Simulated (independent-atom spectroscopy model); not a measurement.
# X-ray fluorescence of LiCa₂Ge₃

Material: LiCa₂Ge₃, density 3.774 g/cm³ (from a DFT-relaxed cell). Calculated with the Sherman equation for a thick sample under monochromatic light: primary fluorescence only, ideal detector. Only a fixed set of main lines is modelled (Kα, Kβ; from Sc Lℓ, Lη, Lα, Lβ1-4,6,15, Lγ1-3; from Gd Mα and Mβ, which are rough), and Siegbahn partners within 80 eV are merged at their weighted mean. Lines under 1 keV or 0.3 % are left out.

Conditions: 59.54 keV photons, incidence 90°, take-off 30° from the surface.

```csv
energy (keV),assignment,relative intensity,depth (μm)
3.690,"Ca Kα1,2",0.36,3.0
9.876,"Ge Kα1,2",100.0,25
10.980,"Ge Kβ1,3",19.1,33
11.101,Ge Kβ2,0.43,34
```

The depth is the 1/e sampling depth of each line in this geometry.

No peak is listed for Li: its lines are not excited, lie outside the range or fall under the cut.
